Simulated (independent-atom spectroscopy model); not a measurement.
**X-ray reflectivity of GaP / Al₂O₃**

Model calculation of the specular X-ray reflectivity by Parratt recursion with Névot-Croce roughness and Henke factors; no beam divergence or background; θ is the grazing angle of incidence, not 2θ. Photon energy 8047.8 eV; layers from the top.

| layer | density (g/cm³) | thickness (nm) | roughness of its top (nm) |
| --- | --- | --- | --- |
| GaP | 3.98 | 2.52 | 0.7 |
| Al₂O₃ | 3.95 | substrate | 0.63 |

(θ (°), log₁₀ R): (0.100, -0.01), (0.150, -0.01), (0.200, -0.02), (0.250, -0.03), (0.300, -0.55), (0.350, -1.21), (0.400, -1.61), (0.450, -1.93), (0.500, -2.20), (0.550, -2.44), (0.600, -2.66), (0.650, -2.86), (0.700, -3.04), (0.750, -3.22), (0.800, -3.38), (0.850, -3.53), (0.900, -3.67), (0.950, -3.81), (1.000, -3.93), (1.050, -4.05), (1.100, -4.17), (1.150, -4.28), (1.200, -4.38), (1.250, -4.49), (1.300, -4.59), (1.350, -4.70), (1.400, -4.81), (1.450, -4.91), (1.500, -5.02), (1.550, -5.13), (1.600, -5.25), (1.650, -5.36), (1.700, -5.48), (1.750, -5.61), (1.800, -5.73), (1.850, -5.87), (1.900, -6.00), (1.950, -6.14), (2.000, -6.28), (2.050, -6.43), (2.100, -6.58), (2.150, -6.74), (2.200, -6.90), (2.250, -7.06), (2.300, -7.22), (2.350, -7.39), (2.400, -7.56), (2.450, -7.72), (2.500, -7.89), (2.550, -8.04), (2.600, -8.20), (2.650, -8.34), (2.700, -8.48), (2.750, -8.62), (2.800, -8.74), (2.850, -8.86), (2.900, -8.98)

The reflectivity stays below one half from 0.3° on. Away from its ends the grid shows no minima deeper than 0.02 in log₁₀ R, and log₁₀ R is -9.0 at 2.9°.
